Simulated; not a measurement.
# Y₃LuCl₂ and its competing phases

Method: DFT PBE, scalar-relativistic, plane waves, PAW. Settings: cutoff 420 eV, Γ-centred meshes spaced at most about 0.3 Å⁻¹, and about 0.25 Å⁻¹ or finer for metals (2π included), Gaussian smearing. No spin polarisation.

Formation energies are uncorrected and refer to the elements' standard structures at the same level (Cl₂ as a molecule).

These are static total energies at zero pressure.

The competitors are the elements and 5 reference phases of this chemical system (from databases or known types: LuCl3, Y2Cl3, YCl, YCl3, YLu3), relaxed at the same level; other known phases may be missing.

The candidate was reached from: LaCu3Ni2 type (P6/mmm).

```cif
data_structure
_symmetry_space_group_name_H-M 'P 1'
_symmetry_Int_Tables_number 1
_cell_length_a 7.1815
_cell_length_b 7.1815
_cell_length_c 3.6105
_cell_angle_alpha 90.000
_cell_angle_beta 90.000
_cell_angle_gamma 120.000
_cell_volume 161.26
loop_
_atom_site_label
_atom_site_type_symbol
_atom_site_fract_x
_atom_site_fract_y
_atom_site_fract_z
_atom_site_occupancy
Y1 Y 0.50000 0.00000 0.50000 1
Y2 Y 0.00000 0.50000 0.50000 1
Y3 Y 0.50000 0.50000 0.50000 1
Lu1 Lu 0.00000 0.00000 0.00000 1
Cl1 Cl 0.33333 0.66667 0.00000 1
Cl2 Cl 0.66667 0.33333 0.00000 1
```

The lowest competing mixture at this composition:

```csv
phase,space group,source,share of atoms,ΔE_f (eV/atom)
Y,-,element,0.2778,0.000
Lu,-,element,0.1667,0.000
Y2Cl3,C2/m (No. 12),Materials Project,0.5556,-1.906
```

Problem. What are the hull's energy here, the candidate's formation energy and its margin?

Solution. The hull lies at -1.059 eV/atom, the weighted sum of the last column. The candidate has -0.567 eV/atom, which is 0.49 eV/atom above it. The candidate matches no cell in the subsets of the Crystallography Open Database and the Materials Project at hand. The margin is far too high for a likely synthesis.
